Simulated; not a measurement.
A starting guess for Na2S:

```
CELL_PARAMETERS angstrom
      0.00000     3.27350     3.27350
      3.27350     0.00000     3.27350
      3.27350     3.27350     0.00000
ATOMIC_POSITIONS crystal
  Na 0.25000 0.25000 0.25000
  Na 0.75000 0.75000 0.75000
  S  0.00000 0.00000 0.00000
```

**Question.** What pressure does plane-wave PAW PBEsol find here?

**Answer.** -0.6 GPa.

**Question.** Cell and atoms are relaxed under the start's symmetry. What changes?

**Answer.** The volume shrinks by 2.1 % and the energy changes by -1 meV/atom; space group Fm-3m. Structure at the end of this first relaxation, on a coarse k-mesh:
```
CELL_PARAMETERS angstrom
      0.00000     3.25062     3.25062
      3.25062     0.00000     3.25062
      3.25062     3.25062     0.00000
ATOMIC_POSITIONS crystal
  Na 0.25000 0.25000 0.25000
  Na 0.75000 0.75000 0.75000
  S  0.00000 0.00000 0.00000
```

Symmetry was held in the PBEsol relaxation.

Potentials: the later of the program's two PAW sets.
